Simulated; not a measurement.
Phonons of a relaxed structure of Al by density-functional perturbation theory (low response-accuracy setting, no LO–TO term) at Γ and zone-boundary points with q components 0 or ½ of the primitive reciprocal vectors. Computed with r2SCAN (plane waves to 500 eV, PAW, scalar-relativistic). Γ-centred k-mesh 16×16×16, Fermi–Dirac smearing 0.05 eV. The values are rounded to 5 cm⁻¹; in metals and narrow-gap cells they move by 10 % and more with mesh and smearing.

```
CELL_PARAMETERS angstrom
      0.00000     1.99625     1.99625
      1.99625     0.00000     1.99625
      1.99625     1.99625     0.00000
ATOMIC_POSITIONS crystal
  Al 0.50000 0.50000 0.50000
```

Space group Fm-3m (No. 225), fcc (Cu type).

```tsv
q	wavenumbers (cm⁻¹; i marks imaginary)
Γ	0 (×3)
L (½, 0, 0)	160 (×2), 345
X (½, ½, 0)	225 (×2), 350
```

No instability shows at these points (nothing beyond 15i cm⁻¹, the threshold used here). Other wavevectors were not sampled, so this does not prove stability.

No spin polarisation in the result.
